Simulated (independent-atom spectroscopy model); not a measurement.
# Y₆PtI₁₀: electron backscattering and penetration

Material: Y₆PtI₁₀, density 5.095 g/cm³ (from a DFT-relaxed cell). Monte Carlo simulation with 6000 electron tracks, free-atom Dirac elastic cross sections and the Joy-Luo stopping power; no straggling, secondaries or channelling.

Beam tilt 60° from the normal.

```
beam (keV)  backscatter coefficient  mean exit energy / beam energy  depth holding 99 % of tracks (nm)  median deposition depth (nm)  radius holding 90 % of exits (nm)
        10                     0.58                            0.80                                560                           140                                320
        20                     0.59                            0.82                               1700                           450                                950
        30                     0.60                            0.82                               3300                           880                               1800
```

Run: 1.8 s of CPU time on 1 thread of Intel(R) Xeon(R) Processor @ 2.60GHz (shared host), peak memory 0.87 GiB.
